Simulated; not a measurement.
SrCo$_{2}$P$_{2}$ in space group I4/mmm (No. 139; Sr on 2a, Co on 4d, P on 4e), DFT-r²SCAN with PAW potentials, all energies at zero smearing, with the estimated change up to a 700 eV cutoff added, with one set of potentials and settings (totals compare only within such a set). Cell of 5 atoms (1 Sr, 2 Co, 2 P): -15340.796 eV.

| element | reference phase | E (eV/atom) |
|---|---|---|
| Sr | P6_3/mmc, 2 atoms in the cell | -3555.1144 |
| Co | Fm-3m, 1 atoms in the cell, spin-polarised | -5131.5584 |
| P | Cmce, 4 atoms in the cell | -759.1646 |

Formation energy per atom, worked out: (-15340.796 − 1×(-3555.1144) − 2×(-5131.5584) − 2×(-759.1646))/5 = -0.847 eV/atom (-82 kJ per mol of atoms), at 0 K, without zero-point energy or fitted corrections.

The workflow started from a Materials Project entry (that database holds measured and hypothetical structures alike); the Crystallography Open Database files this formula in space group No. 139, but the cells were not matched. Whether it is the stable phase at ambient conditions was not checked. The cell was relaxed with r²SCAN under the symmetry of its start; whether a distortion lowers the energy is not shown. Magnetic state: ferromagnetic, chosen from 2 collinear starts compared on coarse meshes (ties went to the first, and starts can fall back to one state), not a proven ground state. Other orbital occupations within this spin state were not tried. The references are the lowest solids computed at this level, not always the standard phases.

Potentials: the later of the program's two PAW sets.
